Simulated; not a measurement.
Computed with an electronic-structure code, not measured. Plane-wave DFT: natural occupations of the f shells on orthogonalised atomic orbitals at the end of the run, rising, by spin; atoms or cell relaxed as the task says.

```
cell
1.0
     0.0000   -4.4478    4.8832
     0.0000   -4.4478   -4.8832
     6.6565    0.0000    0.0000
B Gd Os
8 4 8
Direct
  0.6901 0.6901 0.0000
  0.1901 0.1901 0.5000
  0.3099 0.3099 0.0000
  0.8099 0.8099 0.5000
  0.6901 0.1901 0.2500
  0.1901 0.6901 0.7500
  0.3099 0.8099 0.2500
  0.8099 0.3099 0.7500
  0.0000 0.0000 0.0000
  0.5000 0.5000 0.5000
  0.5000 0.0000 0.7500
  0.0000 0.5000 0.2500
  0.6380 0.3620 0.0000
  0.1380 0.8620 0.5000
  0.3620 0.6380 0.0000
  0.8620 0.1380 0.5000
  0.3620 0.1380 0.2500
  0.8620 0.6380 0.7500
  0.6380 0.8620 0.2500
  0.1380 0.3620 0.7500
```

Starting moments (μB): Gd number 1 7.58, Gd number 2 7.58, Gd number 3 7.58, Gd number 4 7.58; others 0.

| quantity | value |
| --- | --- |
| cell charge | 0 e |
| spin | collinear |
| scf start | atoms |
| lower state search | off |
| functional | PBEsol |
| wave cutoff | 420 eV |
| k mesh | 4, 4, 4 |
| k shift | 0, 0, 0 mesh steps |
| gaussian smearing | 0.05 eV |
| task | single point |

Results:

```csv
shell atom,shell element,shell spin,shell occupation 1 (e),shell occupation 2 (e),shell occupation 3 (e),shell occupation 4 (e),shell occupation 5 (e),shell occupation 6 (e),shell occupation 7 (e)
9,Gd,up,1,1,1,1,1,1,1
9,Gd,down,0.01,0.01,0.02,0.02,0.02,0.03,0.04
10,Gd,up,1,1,1,1,1,1,1
10,Gd,down,0.01,0.01,0.02,0.02,0.02,0.03,0.04
11,Gd,up,1,1,1,1,1,1,1
11,Gd,down,0.01,0.01,0.02,0.02,0.02,0.03,0.04
12,Gd,up,1,1,1,1,1,1,1
12,Gd,down,0.01,0.01,0.02,0.02,0.02,0.03,0.04
```

Caveats: Gd without a U keeps its half-filled shell, but its 4f levels lie too near the Fermi level; occupations loosely converged; open f or d shells may hold a state above the lowest.

Cost: the PBEsol single point behind this (20 atoms in its input) took 63 s of wall time on 8 threads of Arm Neoverse N1, with a peak memory of 2.7 GiB. The command was `dft run input.yaml --threads 8 --pin off --max-ram 14336MiB --backend cpu --events-out ev --progress --plain --runs-dir out`. The host was shared with other jobs. The program was a development build.
